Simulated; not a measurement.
YbPb:
```cif
data_PbYb
_chemical_formula_sum 'Pb1 Yb1'
_space_group_name_H-M_alt 'P4/mmm'
_space_group_IT_number 123
_space_group_name_Hall '-P 4 2'
_cell_length_a 3.58120
_cell_length_b 3.58120
_cell_length_c 4.41865
_cell_angle_alpha 90.000
_cell_angle_beta 90.000
_cell_angle_gamma 90.000
loop_
_atom_site_label
_atom_site_type_symbol
_atom_site_symmetry_multiplicity
_atom_site_Wyckoff_symbol
_atom_site_fract_x
_atom_site_fract_y
_atom_site_fract_z
_atom_site_occupancy
Pb1 Pb 1 a 0.00000 0.00000 0.00000 1
Yb1 Yb 1 d 0.50000 0.50000 0.50000 1
```

Relaxed at zero pressure with the unnamed program at the r²SCAN level (PAW).

Q: The volume is raised by 6 % and shape and atoms relax at that volume. What pressure results, and how do the axes share the change?

A: -2.3 GPa; a 2.3 %, b 2.3 %, c 1.3 %; the energy rises by 13 meV/atom.

Q: Give the new structure.

A: 
Space group P4/mmm (No. 123); a = b = 3.664 Å, c = 4.475 Å, α = β = γ = 90.00°

| atom | site | symmetry | x | y | z |
|---|---|---|---|---|---|
| Pb | 1a | 4/mmm | 0.0000 | 0.0000 | 0.0000 |
| Yb | 1d | 4/mmm | 0.5000 | 0.5000 | 0.5000 |

The phase is kept; no other phase was compared at this pressure.

The workflow started from an entry of the Crystallography Open Database (COD). Whether it is the stable phase at ambient conditions was not checked. The cell was relaxed with r²SCAN under the symmetry of its start; its stability against distortions is not shown here. The workflow began spin-polarised and lost its moments. The cell computed holds one magnetic atom, so no antiferromagnetic order was within reach. The 4f shell is in the valence. No Hubbard U is applied. Axis ratios of metals converge slowly with the k-mesh, so a and c are less sure than the volume. Spin–orbit coupling is left out wherever it is not named.

Potentials: the later of the program's two PAW sets.
